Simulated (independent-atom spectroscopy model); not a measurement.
## X-ray reflectivity of BaTiO₃ / MoSe₂ / SiO₂

Simulated: specular X-ray reflectivity by Parratt recursion with Névot-Croce roughness and Henke factors; no beam divergence or background; θ is the grazing angle of incidence, not 2θ. Photon energy 8047.8 eV; layers from the top.

```
 layer  density (g/cm³)  thickness (nm)  roughness of its top (nm)
BaTiO₃             5.49            20.2                       0.95
 MoSe₂             6.48              34                       0.37
  SiO₂              2.2       substrate                       0.93
```

(θ (°), log₁₀ R): (0.070, -0.02), (0.090, -0.03), (0.110, -0.04), (0.130, -0.04), (0.150, -0.05), (0.170, -0.06), (0.190, -0.07), (0.210, -0.09), (0.230, -0.10), (0.250, -0.12), (0.270, -0.15), (0.290, -0.20), (0.310, -0.31), (0.330, -0.67), (0.350, -0.79), (0.370, -1.05), (0.390, -0.95), (0.410, -1.61), (0.430, -1.46), (0.450, -1.73), (0.470, -2.10), (0.490, -1.58), (0.510, -1.86), (0.530, -2.24), (0.550, -1.86), (0.570, -2.05), (0.590, -3.00), (0.610, -2.46), (0.630, -2.36), (0.650, -3.05), (0.670, -2.75), (0.690, -2.37), (0.710, -2.57), (0.730, -3.24), (0.750, -2.88), (0.770, -2.75), (0.790, -3.25), (0.810, -4.10), (0.830, -3.14), (0.850, -3.16), (0.870, -3.81), (0.890, -3.47), (0.910, -3.10), (0.930, -3.24), (0.950, -3.93), (0.970, -3.97), (0.990, -3.61), (1.010, -3.92), (1.030, -5.77), (1.050, -3.96), (1.070, -3.73), (1.090, -4.04), (1.110, -4.48), (1.130, -3.97), (1.150, -3.85), (1.170, -4.20), (1.190, -5.45), (1.210, -4.77), (1.230, -4.60), (1.250, -5.38)

The reflectivity stays below one half from 0.31° on. Away from its ends the grid shows 13 minima deeper than 0.02 in log₁₀ R, and log₁₀ R is -5.4 at 1.25°.
